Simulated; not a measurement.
Task: LaGa₂ in space group P6/mmm (No. 191; La on 1a, Ga on 2d) is relaxed with plane-wave PAW r²SCAN. What lattice parameters of the conventional cell result?

Result: a = 4.295 Å, c = 4.492 Å.

The measured cell (COD 8101139; 293 K, pressure taken as ambient) has 23.72 Å³ per atom; the computed volume differs by 0.8 %, which includes thermal expansion and zero-point motion.

The workflow started from an entry of the Crystallography Open Database (COD, 293 K). Its standing as an ambient phase is unchecked. The cell was relaxed with r²SCAN under the symmetry of its start; whether a distortion lowers the energy is not shown. Axis ratios of metals converge slowly with the k-mesh, so a and c are less sure than the volume. Scalar-relativistic: spin–orbit coupling is off unless named, which matters more the heavier the elements.

Potentials: the later of the program's two PAW sets.
